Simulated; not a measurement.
SiS2 (SiS2 type, space group Ibam)

```yaml
crystal:
  lattice:
    - [-3.00985, 4.69651, 2.77260]
    - [3.00985, -4.69651, 2.77260]
    - [3.00985, 4.69651, -2.77260]
  atoms:
    - { symbol: S, position: [0.87942, 0.80545, 0.68487] }
    - { symbol: S, position: [0.37942, 0.69455, 0.07397] }
    - { symbol: S, position: [0.62058, 0.30545, 0.92603] }
    - { symbol: S, position: [0.12058, 0.19455, 0.31513] }
    - { symbol: Si, position: [0.75000, 0.75000, 0.00000] }
    - { symbol: Si, position: [0.25000, 0.25000, 0.00000] }
```

In this cell atom 4 (S, nearest neighbour Si at 2.139 Å; its periodic images, 5.5 Å or more away, move with it) is moved by s along Cartesian [110], unit vector (0.707, 0.707, 0.000); all other atoms and the cell stay fixed.

Computed with PBEsol (plane waves to 420 eV, PAW, scalar-relativistic). k mesh 7×7×7 (Γ-centred), Fermi-Dirac smearing 0.05 eV. Energies are smeared free energies. SiS2 was relaxed with its symmetry unable to fall. ΔE is measured from the undisplaced structure.

```csv
s (Å),ΔE (meV/cell)
-0.640,withheld
-0.512,3764
-0.384,1926
-0.256,772
-0.128,173
0.000,0
0.128,137
0.256,485
0.384,965
0.512,1514
0.640,2083
```

**Question.** Fit a polynomial form (powers 2, 3, 4) to the given rows and predict ΔE at s = -0.640.

**Answer.** Least squares on the 10 given rows: ΔE = (9414)·s² + (-8390)·s³ + (2533)·s⁴, in meV/cell with s in Å; root-mean-square residual 3.3 meV/cell. At -0.640 the fit gives 6480 meV/cell; the calculation gives 6394 meV/cell, so the extrapolation is off by 86 (+1.3 %). The quadratic term alone would give 3856 meV/cell.

(For displaced atoms, the force is minus the slope of the energy, and its curvature is a force constant, which sets phonon frequencies.)
